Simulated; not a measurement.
A: SnTe (rock salt), a = b = c = 6.370 Å, α = β = γ = 90.00°
B: K3AuO (anti-perovskite), a = b = c = 5.224 Å, α = β = γ = 90.00°
C: GaAs (zinc blende), a = b = c = 5.6667 Å, α = β = γ = 90.00°
D: CsCl (CsCl type), a = b = c = 4.140 Å, α = β = γ = 90.00°

Scan: energy over volume and axial ratio (atoms clamped). One method and one kind of scan serve all of them; meshes and ranges differ. All were relaxed with their symmetry unable to fall. K3AuO is run without spin polarisation and with no Hubbard U. Spin-orbit coupling is left out.

Question: Put the candidates in order of shear modulus C′ = (C11 − C12)/2 (fitted), highest first, for r2SCAN (plane waves to 500 eV, PAW, scalar-relativistic).

Answer: A (62 GPa), C (34 GPa), B (20 GPa), D (14 GPa)

(Under strain, the slope of the energy per volume gives the stress and its curvature an elastic modulus.)
